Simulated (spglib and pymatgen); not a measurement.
```cif
data_CdNNi3
_chemical_formula_sum 'Cd1 Ni3 N1'
_space_group_name_H-M_alt 'Pm-3m'
_space_group_IT_number 221
_space_group_name_Hall '-P 4 2 3'
_cell_length_a 3.82154
_cell_length_b 3.82154
_cell_length_c 3.82154
_cell_angle_alpha 90.000
_cell_angle_beta 90.000
_cell_angle_gamma 90.000
loop_
_atom_site_label
_atom_site_type_symbol
_atom_site_symmetry_multiplicity
_atom_site_Wyckoff_symbol
_atom_site_fract_x
_atom_site_fract_y
_atom_site_fract_z
_atom_site_occupancy
Cd1 Cd 1 a 0.00000 0.00000 0.00000 1
Ni1 Ni 3 c 0.00000 0.50000 0.50000 1
N1 N 1 b 0.50000 0.50000 0.50000 1
```

**Question.** Describe the stacking of atomic layers parallel to (110) and the surface mesh of an ideal cut.

**Answer.** Surface mesh 3.822 Å × 5.404 Å, angle 90.0°, area 20.65 Å². The stacking repeats (up to a lateral shift) every 2.702 Å. Layers (atoms within 0.1 Å grouped), per mesh:

```json
[
 {"layer": "1", "height (Å)": "0.00", "atoms": "Ni2", "gap to next (Å)": "1.35"},
 {"layer": "2", "height (Å)": "1.35", "atoms": "N Ni Cd", "gap to next (Å)": "1.35"}
]
```

The structure is the DFT-relaxed one (GGA, GGA+U or r2SCAN) of Materials Project entry mp-1017554. Analysis: spglib and pymatgen, 0.01 Å.
